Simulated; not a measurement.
Question: Formation energy from PBE minus that from PBE+D3(BJ) (eV/atom), each on its own relaxed cell (plane waves, PAW; no spin–orbit coupling, no Hubbard U), over 29 phases of the class «layered and molecular crystals»: what sign and size do you expect?

Answer: Mean 0.01 eV/atom, median 0.00 eV/atom, mean absolute 0.03 eV/atom; eight in ten lie between -0.03 and 0.04 eV/atom, and 55 % are above zero.

Some cases that may be named, with their rank among the 29 from the lowest: SiSe2, Ibam (Se on 8j, Si on 4a) -0.07 eV/atom (rank 2); PbI2, CdI2 type -0.04 eV/atom (rank 3); WSe2, P6_3/mmc (W on 2c, Se on 4f) 0.00 eV/atom (rank 13); Te2Pt, P-3m1 (Te on 2d, Pt on 1a) 0.00 eV/atom (rank 14); WS2, P6_3/mmc (W on 2c, S on 4f) 0.04 eV/atom (rank 27); SnS2, CdI2 type 0.06 eV/atom (rank 28).

The phases are those computed here (of each formula those with measured values and the lowest at some level), not a balanced benchmark, and neither functional is the truth. Pairs that end in unlike spin orders or unlike minima (c/a over 6 % apart, 30 % for weakly bound crystals), magnets with 4f shells, solids of gases and phases set aside for tests are left out.

Relaxed far from the usual cell of the phase: SiSe2, Ibam (Se on 8j, Si on 4a) with PBE; PbI2, CdI2 type with PBE; WSe2, P6_3/mmc (W on 2c, Se on 4f) with PBE; WS2, P6_3/mmc (W on 2c, S on 4f) with PBE; SnS2, CdI2 type with PBE. Weakly bound layers, chains or molecules computed without a dispersion correction, so cells and soft constants are ill determined: SiSe2, Ibam (Se on 8j, Si on 4a) with PBE; PbI2, CdI2 type with PBE; Te2Pt, P-3m1 (Te on 2d, Pt on 1a) with PBE; WSe2, P6_3/mmc (W on 2c, Se on 4f) with PBE; WS2, P6_3/mmc (W on 2c, S on 4f) with PBE; SnS2, CdI2 type with PBE. All cells were relaxed under the symmetry of their starts (and spin orders); stability against distortions was not tested throughout. Named crystals with no word on spin ran without spin polarisation. Scalar-relativistic: spin–orbit coupling is off unless named, which matters more the heavier the elements.

Potentials: the later of the program's two PAW sets.

The program is a plane-wave DFT code.

Formation energies count from the lowest solids of the elements computed at the same level, not from gases.
